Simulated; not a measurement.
**A Hf vacancy in monoclinic HfO2, 95 atoms, charge +1**

Level of theory: DFT, PBEsol, PAW, plane waves.

Command (of this form; memory limits and the device number are left out):

```sh
dft run in.yaml --threads 11 --pin off --runs-dir r --events-out ev --progress --plain --backend cuda
```

The input less its lattice and atoms (starting moments on atoms near the defect: 3 μB in all):

```yaml
crystal:
  symmetry: { detect: false }
kpoints:
  mp_grid: { grid: [1, 1, 1], shift: [0.25, 0.25, 0.25] }
hamiltonian:
  xc: pbesol
total_charge: 1
magnetization:
  spin_polarized: true
scf:
  occupations: { method: fermi_dirac, width: 0.01 }
relax:
  f_tol: 0.03
  max_steps: 80
  escape_saddle: false
  adjacent_minimum: "off"
output:
  forces: true
  eigenvalues: true
  populations: true
  charged_corrections: { epsilon: 18 }
```

Start:

```xyz
95
Lattice="10.1920 0.0000 -0.0281 0.0000 10.3531 0.0000 -1.7307 0.0000 10.3983" Properties=species:S:1:pos:R:3 pbc="T T T"
Hf    1.2508    0.2248    1.0865
Hf    0.3513    0.2379    6.2847
Hf    1.2814    5.3816    1.0414
Hf    0.3520    5.3872    6.2848
Hf    6.3274    0.2667    1.0890
Hf    5.4598    0.2310    6.2399
Hf    6.3291    5.3917    1.0832
Hf    3.4328    2.7920    1.5248
Hf    2.5963    2.7946    6.7211
Hf    3.4469    7.9819    1.4971
Hf    2.5843    7.9426    6.7391
Hf    8.5184    2.8217    1.5035
Hf    7.6717    2.7903    6.7054
Hf    8.5446    8.0031    1.4768
Hf    7.6547    7.9961    6.6733
Hf    3.0225    4.9597    4.1031
Hf    2.1299    4.9305    9.3158
Hf    3.0168   10.1619    4.0939
Hf    2.1335   10.1367    9.3015
Hf    8.0960    4.9648    4.0869
Hf    7.2202    4.9486    9.3055
Hf    8.1032   10.1074    4.0670
Hf    7.2123   10.1171    9.2944
Hf    0.7891    2.3472    3.6682
Hf   -0.0674    2.3907    8.8938
Hf    0.7909    7.5215    3.6849
Hf   -0.0903    7.5418    8.8909
Hf    5.9068    2.3583    3.6448
Hf    5.0492    2.3569    8.8614
Hf    5.8462    7.5486    3.6659
Hf    5.0562    7.5194    8.8390
O     0.0727    1.7697    1.7644
O    -0.8104    1.7354    6.9962
O     0.0644    6.9161    1.7417
O    -0.8153    6.9240    6.9750
O     5.1737    1.7641    1.7644
O     4.3246    1.8150    6.9642
O     5.1493    6.9123    1.7556
O     4.3112    6.9505    7.0053
O     4.5881    4.2845    0.8071
O     3.7416    4.3301    6.0102
O     4.6423    9.5253    0.8369
O     3.7058    9.4968    6.0337
O     9.6844    4.3679    0.7777
O     8.8362    4.3419    6.0179
O     9.6475    9.5259    0.8247
O     8.8344    9.4846    6.0001
O     4.1521    3.4223    3.3913
O     3.3180    3.4454    8.6319
O     4.1559    8.6159    3.4026
O     3.3053    8.6084    8.6074
O     9.2591    3.4350    3.4445
O     8.3804    3.4324    8.5963
O     9.2653    8.6033    3.3909
O     8.3780    8.6309    8.6310
O    -0.3418    0.8647    4.3623
O    -1.2136    0.8556    9.5660
O    -0.3567    5.9763    4.3476
O    -1.2486    6.0066    9.5702
O     4.7363    0.8294    4.3448
O     3.8623    0.8513    9.5194
O     4.6856    6.0351    4.3913
O     3.8425    6.0014    9.5490
O     1.8903    3.9094    2.4766
O     1.0091    3.9418    7.6785
O     1.8848    9.0869    2.4939
O     0.9772    9.0668    7.6867
O     6.9427    3.9376    2.4724
O     6.1024    3.9073    7.6417
O     6.9591    9.1056    2.4908
O     6.1350    9.1037    7.6881
O     2.7842    1.3309    0.0830
O     1.9201    1.3211    5.2841
O     2.7825    6.4939    0.1139
O     1.8944    6.5154    5.2924
O     7.9209    1.3292    0.1031
O     7.0127    1.3413    5.2882
O     7.8910    6.5441    0.1006
O     7.0507    6.4965    5.2677
O     2.3419    1.2724    2.6884
O     1.5045    1.2750    7.9085
O     2.3881    6.4127    2.7342
O     1.5050    6.4384    7.8915
O     7.5000    1.2507    2.6861
O     6.6127    1.2874    7.8926
O     7.4864    6.4342    2.6649
O     6.6252    6.4382    7.8679
O     1.4477    3.8288    5.0713
O     0.5631    3.8353   10.3093
O     1.4074    9.0375    5.0913
O     0.5551    9.0412   10.2895
O     6.5361    3.8047    5.1220
O     5.6680    3.8604   10.2727
O     6.5086    9.0347    5.0414
O     5.6665    9.0412   10.2686
```

Steps:

```tsv
step	energy less the first (eV)	largest force component (eV/Å)
start	0.000	1.290
1	-1.199	1.085
2	-1.556	0.708
3	-1.665	0.655
4	-1.747	0.122
5	-1.760	0.069
6	-1.772	0.093
7	-1.778	0.073
8	-1.783	0.045
9	-1.786	0.034
10	-1.786	0.021
```

End:

```
Hf O
1.0
    10.19203    0.00000   -0.02812
     0.00000   10.35305    0.00000
    -1.73065    0.00000   10.39827
Hf O
31 64
Direct
  0.13850 0.02110 0.10456
  0.13608 0.02081 0.60494
  0.13870 0.52018 0.10283
  0.14113 0.52156 0.60387
  0.63924 0.02135 0.10450
  0.64173 0.02224 0.60671
  0.63956 0.51868 0.10587
  0.36255 0.26959 0.14621
  0.36118 0.26613 0.65040
  0.35765 0.77250 0.14709
  0.35502 0.77098 0.64499
  0.86099 0.27212 0.14879
  0.85790 0.27536 0.64393
  0.86042 0.76989 0.14566
  0.85476 0.76462 0.64413
  0.36476 0.48006 0.38888
  0.36155 0.47833 0.89620
  0.36177 0.97864 0.39632
  0.36224 0.97736 0.89706
  0.85348 0.48064 0.40104
  0.85761 0.48036 0.89581
  0.86070 0.97874 0.39785
  0.86003 0.97850 0.89633
  0.13886 0.22871 0.35392
  0.13945 0.22864 0.85463
  0.13748 0.72829 0.35431
  0.13841 0.72884 0.85413
  0.63991 0.22755 0.35727
  0.64021 0.23023 0.85648
  0.64475 0.73248 0.35717
  0.63816 0.72882 0.85260
  0.03502 0.16700 0.17313
  0.03388 0.16714 0.67220
  0.03437 0.66677 0.17027
  0.03592 0.66739 0.67105
  0.53607 0.16761 0.16940
  0.53731 0.17215 0.67019
  0.53281 0.66822 0.17215
  0.54365 0.69581 0.65483
  0.46332 0.42000 0.08161
  0.43892 0.42763 0.57832
  0.46588 0.91561 0.08080
  0.46484 0.91811 0.58447
  0.96583 0.41549 0.07805
  0.97048 0.41637 0.57920
  0.96494 0.91747 0.07956
  0.96515 0.91383 0.57934
  0.46233 0.32508 0.33144
  0.46426 0.32944 0.83256
  0.46366 0.83105 0.33227
  0.46169 0.82883 0.83046
  0.96848 0.33601 0.32952
  0.97073 0.33834 0.82807
  0.96491 0.83281 0.32879
  0.96573 0.83307 0.83012
  0.03381 0.08361 0.42214
  0.03333 0.08413 0.92205
  0.03513 0.58193 0.42154
  0.03562 0.58172 0.92059
  0.53499 0.08082 0.42357
  0.53655 0.07834 0.92002
  0.53845 0.57207 0.37789
  0.53509 0.58182 0.91940
  0.22466 0.37930 0.24035
  0.22376 0.37833 0.74143
  0.22250 0.87923 0.24060
  0.22167 0.87971 0.74129
  0.72345 0.37849 0.24135
  0.73544 0.37115 0.75364
  0.72345 0.87848 0.24112
  0.72383 0.88063 0.74183
  0.27627 0.12794 0.01051
  0.27535 0.12855 0.51127
  0.27617 0.62954 0.00914
  0.27670 0.63078 0.50656
  0.77685 0.12946 0.01149
  0.77779 0.12429 0.51280
  0.77530 0.62781 0.01117
  0.78647 0.63815 0.49866
  0.27594 0.11989 0.26036
  0.27599 0.11963 0.76125
  0.27413 0.62188 0.25779
  0.27810 0.62108 0.75888
  0.77700 0.12066 0.26164
  0.77688 0.12050 0.76113
  0.77587 0.62117 0.25573
  0.78673 0.63026 0.77112
  0.22824 0.37289 0.49147
  0.22440 0.37016 0.99093
  0.22320 0.87205 0.49059
  0.22299 0.87117 0.99137
  0.73323 0.35989 0.48717
  0.72233 0.37133 0.99514
  0.72130 0.87455 0.49270
  0.72340 0.86919 0.99022
```

Self-consistency was reached.

Time: 2.4 min of wall time on one NVIDIA H100 with 11 processor threads, on a host shared with other runs; peak host memory 1.7 GiB.

Question: How much energy did the relaxation gain, and which atom moved most?

Answer: 1.79 eV in 10 steps, from a start with small random displacements; atom 62 (O) moved 0.51 Å, the median atom 0.04 Å (drift of the whole cell removed).

The moment started at 3 μB and ended at 5.0 μB; no other spin state is shown. The one k point has no symmetry partners, which can distort the end along one axis.
